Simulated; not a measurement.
Relaxation of a relaxed MgB2 cell displaced along its unstable phonon at q = Γ (152i cm⁻¹), largest move 0.15 Å; 6 atoms in the cell, which starts as P-1 (No. 2), aP6; a = 3.055 Å, b = 3.150 Å, c = 7.617 Å, α = 96.98°, β = 90.00°, γ = 119.00°. The numbers are results of PBE (plane waves to 420 eV, PAW, scalar-relativistic), not measurements. Γ-centred k-mesh 12×12×5 on the run's cell (coarser than for final values), Fermi–Dirac smearing 0.05 eV. This is the first round of the run.

The optimiser's lines from the output (shortened; P is positive under compression):

```
relax step   1: F+E_penalty+E_count = -4471.24077831 eV  Δ(F+E_penalty+E_count) = +0.000e0 eV  max|allowed force component| = 3.719e-1 eV/Å  Δτ_max = 0.0000 Å  P = -0.085 GPa  Ω = 63.476 Å³  (7 SCF iters, dr2 threshold 1.00e-7 eV, accepted)
relax step   2: F+E_penalty+E_count = -4471.27184146 eV  Δ(F+E_penalty+E_count) = -3.106e-2 eV  max|allowed force component| = 1.719e-1 eV/Å  Δτ_max = 0.0205 Å  P = -0.302 GPa  Ω = 63.812 Å³  (5 SCF iters, dr2 threshold 6.00e-7 eV, accepted)
relax step   3: F+E_penalty+E_count = -4471.28678927 eV  Δ(F+E_penalty+E_count) = -1.495e-2 eV  max|allowed force component| = 1.546e-1 eV/Å  Δτ_max = 0.0177 Å  P = +0.091 GPa  Ω = 63.442 Å³  (5 SCF iters, dr2 threshold 6.00e-7 eV, accepted)
relax step   4: F+E_penalty+E_count = -4471.29834906 eV  Δ(F+E_penalty+E_count) = -1.156e-2 eV  max|allowed force component| = 7.303e-2 eV/Å  Δτ_max = 0.0610 Å  P = -0.112 GPa  Ω = 63.620 Å³  (5 SCF iters, dr2 threshold 6.00e-7 eV, accepted)
relax step   5: F+E_penalty+E_count = -4471.30010170 eV  Δ(F+E_penalty+E_count) = -1.753e-3 eV  max|allowed force component| = 2.144e-2 eV/Å  Δτ_max = 0.0122 Å  P = +0.014 GPa  Ω = 63.606 Å³  (4 SCF iters, dr2 threshold 6.00e-7 eV, accepted)
relax step   6: F+E_penalty+E_count = -4471.30036334 eV  Δ(F+E_penalty+E_count) = -2.616e-4 eV  max|allowed force component| = 4.364e-3 eV/Å  Δτ_max = 0.0120 Å  P = +0.007 GPa  Ω = 63.605 Å³  (4 SCF iters, dr2 threshold 1.05e-7 eV, accepted)
relax step   7: F+E_penalty+E_count = -4471.30036406 eV  Δ(F+E_penalty+E_count) = -7.138e-7 eV  max|allowed force component| = 1.474e-3 eV/Å  Δτ_max = 0.0008 Å  P = +0.000 GPa  Ω = 63.610 Å³  (4 SCF iters, dr2 threshold 4.93e-9 eV, accepted)
relax step   8: F+E_penalty+E_count = -4471.30116575 eV  Δ(F+E_penalty+E_count) = -8.017e-4 eV  max|allowed force component| = 1.627e-3 eV/Å  Δτ_max = 0.0000 Å  P = +0.014 GPa  Ω = 63.610 Å³  stress off target by 8.30e-2 GPa  SCF on the basis re-selected at this cell (its energy is not comparable with the rows above)  (5 SCF iters)
relax step   9: F+E_penalty+E_count = -4471.30117527 eV  Δ(F+E_penalty+E_count) = -9.514e-6 eV  max|allowed force component| = 1.593e-3 eV/Å  Δτ_max = 0.0018 Å  P = +0.001 GPa  Ω = 63.614 Å³  (4 SCF iters, dr2 threshold 1.72e-8 eV, accepted)
relax step  10: F+E_penalty+E_count = -4471.30118328 eV  Δ(F+E_penalty+E_count) = -8.013e-6 eV  max|allowed force component| = 1.577e-3 eV/Å  Δτ_max = 0.0000 Å  P = +0.001 GPa  Ω = 63.614 Å³  stress off target by 9.94e-3 GPa  SCF on the basis re-selected at this cell (its energy is not comparable with the rows above)  (5 SCF iters)
```

From the first to the last row the energy changes by -0.01 eV/atom and the volume by +0.2 %. The last row is marked as not comparable with the walk above it, whose basis was carried along; it does compare with step 1, since both stand on a basis selected at the nominal cutoff for their own cell.

Later rounds, restarted from the end of this one on a renewed k-mesh, logged 8 more steps and released under 0.01 eV/atom more. The final structure after all rounds: P-1 (No. 2), aP6; a = 3.1142 Å, b = 3.1158 Å, c = 7.5865 Å, α = 81.61°, β = 88.03°, γ = 60.93°. Between re-selections the logged energies stand on a plane-wave basis carried along with the cell. No spin polarisation in the result.

The run could not lose the symmetry of its start: the end is stationary, and may be a saddle point rather than a minimum.

The relaxed structure here is a generated cell of MgB2: the first start was made by placing the elements on the sites of a structure type, and the end was not matched to a known phase here, so it may be hypothetical. Known forms of MgB2 include space group No. 191.
